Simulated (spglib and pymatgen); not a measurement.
## YTiGe in P4/nmm

Space group P4/nmm, origin choice 1 (No. 129); a = b = 4.044 Å, c = 7.738 Å, α = β = γ = 90.00°

```tsv
atom	site	symmetry	x	y	z
Y	2c	4mm	0.0000	0.5000	0.3482
Ti	2a	-4m2	0.0000	0.0000	0.0000
Ge	2c	4mm	0.5000	0.0000	0.2407
```

The cell is strained by +3 % along [111]; perpendicular directions and fractional coordinates are kept.

Q: Which space group has the crystal after this change?

A: Monoclinic, point group 2/m (order 4, from 16), Pearson symbol mS12. Sites in one of the equivalent settings:

Space group C2/m (No. 12); a = 5.7806 Å, b = 5.7194 Å, c = 7.8891 Å, α = 90.00°, β = 91.62°, γ = 90.00°

```csv
atom,site,symmetry,x,y,z
Y,4i,m,0.2500,0.0000,0.6518
Ti,4g,2,0.0000,0.2500,0.0000
Ge,4i,m,0.2500,0.0000,0.2407
```

Structure: Materials Project mp-5042, relaxed with DFT. By spglib and pymatgen, symprec 0.01 Å.
